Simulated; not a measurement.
ZnAgF3: a sublattice moved along a line

All numbers below come from DFT PBEsol, scalar-relativistic, plane waves, PAW. The runs took a 420 eV cutoff, a Γ-centred 8×8×8 mesh and Gaussian smearing (0.05 eV). No spin polarisation. Energies are free energies at this smearing, counted from the undisturbed cell; pressure is positive in compression.

Reference structure (as given, not relaxed at this level; it stands at 8.3 GPa, and it needn't be the usual structure):

```
Zn Ag F
1.0
     3.89000    0.00000    0.00000
     0.00000    3.89000    0.00000
     0.00000    0.00000    3.89000
Zn Ag F
1 1 3
Direct
  0.50000 0.50000 0.50000
  0.00000 0.00000 0.00000
  0.50000 0.50000 0.00000
  0.00000 0.50000 0.50000
  0.50000 0.00000 0.50000
```

Every F atom is moved by x along the Cartesian unit vector (0.000, 0.000, -1.000); the cell and all other atoms stay fixed. At 8 GPa the given cell is far from its own equilibrium, so these figures belong to a strongly strained crystal.

```csv
x (Å),ΔE (meV/cell),force along x on the moved atoms (eV/Å),pressure (GPa),gap on the mesh (eV)
-0.1000,59.5,1.24,9.0,1.10
-0.0500,14.4,0.58,8.5,1.10
0.0000,0.0,0.00,8.3,1.09
0.0125,0.9,-0.14,8.3,1.09
0.0250,3.6,-0.29,8.3,1.09
0.0375,8.1,-0.43,8.4,1.09
0.0625,22.7,-0.74,8.6,1.10
0.0750,32.9,-0.90,8.7,1.10
0.0875,45.1,-1.06,8.8,1.10
```

By symmetry 0.1000 repeats -0.1000, -0.0750 repeats 0.0750, 0.0500 repeats -0.0500, -0.0250 repeats 0.0250 in energy, with the opposite slope along the path.

Many cubic perovskites lower their energy by tilts or polar distortions; a scan of this one displacement doesn't rule them out.

Cost: 8 of the runs behind this (PBEsol single point; inputs of 5 atoms) took 3.7 to 8 s of wall time each (median 7.9 s), on one thread of Arm Neoverse V2 (where recorded). Some hosts were shared, and the program was a development build.
